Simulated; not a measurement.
## AcP in the NiAs-type structure

Method: PBE, scalar-relativistic; no spin polarisation; PAW, 600 eV, Γ-centred 7×7×4 mesh, 0.05 eV Gaussian smearing. The datasets are the program's generated set soft_2.

```xyz
8
Lattice="4.3687 0.0000 0.0000 -4.3687 7.5668 0.0000 0.0000 0.0000 7.6882" Properties=species:S:1:pos:R:3 pbc="T T T"
Ac    0.0000    0.0000    0.0000
Ac    0.0000    0.0000    3.8441
P     0.0000    2.5223    1.9220
P     2.1843    1.2611    5.7661
Ac   -2.1843    3.7834    0.0000
Ac   -2.1843    3.7834    3.8441
P    -2.1843    6.3057    1.9220
P     0.0000    5.0445    5.7661
```

The cell came from substitution into a structure type; whether the compound takes it is for experiment to say.

The cell above (space group P6_3/mmc at a tolerance of 0.05 Å) comes from a relaxation within its symmetry on a finer mesh. All atoms were then moved at random (spread 0.15 Å) and the cell was relaxed without symmetry at fixed volume.

**Question.** Is the structure a local minimum under this test?

**Answer.** It returns: the energy ends within 0.1 meV/atom of the undisturbed cell and space group P6_3/mmc is found again (tolerance 0.05 Å). The test covers only distortions that fit this cell.

Spin–orbit coupling, which matters for such heavy elements, is left out. The k-mesh is coarse, so small energy differences aren't converged.

Wall time of the runs with 8 atoms in the input, where recorded: PBE single point, 31 s; PBE fixed-volume relaxation, 11 min. They ran on 2 threads of Intel Xeon Platinum 8488C (Sapphire Rapids). Each time covers all that its run computed. The hosts were shared with other jobs. The program was a development build.
